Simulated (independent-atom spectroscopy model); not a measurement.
Angle-resolved photoemission from 8.6 nm Ga₂O₃ on SiO₂

Model calculation of the angle-resolved photoelectron peak ratio of a uniform film on a substrate, with effective attenuation lengths from TPP-2M inelastic mean free paths (nominal band gaps) corrected for elastic scattering by the single-scattering albedo, Dirac-Hartree-Slater cross sections, magic-angle geometry in the dipole approximation. Angles are from the surface normal. Film Ga₂O₃ (5.88 g/cm³) on SiO₂ (2.2 g/cm³), photon energy 9251.7 eV, peaks Ga 2s (film) and Si 1s (substrate).

Attenuation lengths: 9.65 nm for the film peak in the film, 9.07 nm for the substrate peak in the film and 15.2 nm in the substrate.

The ratio is R = R∞·[1 − exp(−d/(L_f cos θ))]/exp(−d/(L_s cos θ)), with L_f and L_s the first two lengths and R∞ = 1.304 the ratio of the bulk signals, which holds the third.

```
emission angle (°)  film/substrate ratio
                 0                  1.99
                10                  2.04
                20                  2.19
                30                  2.51
                40                  3.09
                45                  3.58
                50                  4.28
                55                  5.38
```
